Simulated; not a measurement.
Ca (bcc (W type)) was relaxed and computed twice (plane waves, PAW), once with LDA and once with PBEsol.

```tsv
	run 1	run 2
cell	a = b = c = 4.216 Å, α = β = γ = 90.00°	a = 4.322 Å, b = 4.322 Å, c = 4.322 Å, α = 90.00°, β = 90.00°, γ = 90.00°
```

### Question
Which run used which functional?

### Answer
Run 1 is LDA, run 2 is PBEsol.

Not the usual ambient phase: Ca, bcc (W type). All cells were relaxed under the symmetry of their starts (and spin orders); stability against distortions was not tested throughout.

Potentials: the earlier of the program's two PAW sets. The files were generated under PBE; for other functionals the program regenerates the frozen cores, and for LDA and PBEsol the local potential too.

The program is a plane-wave DFT code.
